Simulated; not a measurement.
GaN:
```cif
data_GaN
_chemical_formula_sum 'Ga1 N1'
_space_group_name_H-M_alt 'P 1'
_space_group_IT_number 1
_cell_length_a 2.95647
_cell_length_b 2.95647
_cell_length_c 2.95647
_cell_angle_alpha 60.000
_cell_angle_beta 60.000
_cell_angle_gamma 60.000
loop_
_space_group_symop_operation_xyz
  'x, y, z'
loop_
_atom_site_label
_atom_site_type_symbol
_atom_site_fract_x
_atom_site_fract_y
_atom_site_fract_z
_atom_site_occupancy
Ga1 Ga 0.00000 0.00000 0.00000 1
N1 N 0.50000 0.50000 0.50000 1
```

Relaxed with LDA.

Question: Decompose the optical modes at the zone centre into irreducible representations, and say which are infrared and Raman allowed.

Answer: Point group m-3m: Γ_opt = T1u. Infrared: T1u. Raman: none.

Question: Assign frequencies (DFPT, the unnamed program at the LDA level (PAW); without the LO–TO term).

Answer: T1u 257 cm⁻¹.

Space group Fm-3m (rock salt). This is a known high-pressure phase of the composition, computed here at zero pressure and temperature. Symmetry was held in the LDA relaxation; phonons on a q-mesh show no instability.

Potentials: the earlier of the program's two PAW sets. The files were generated under PBE; for other functionals the program regenerates the frozen cores, and for LDA and PBEsol the local potential too.
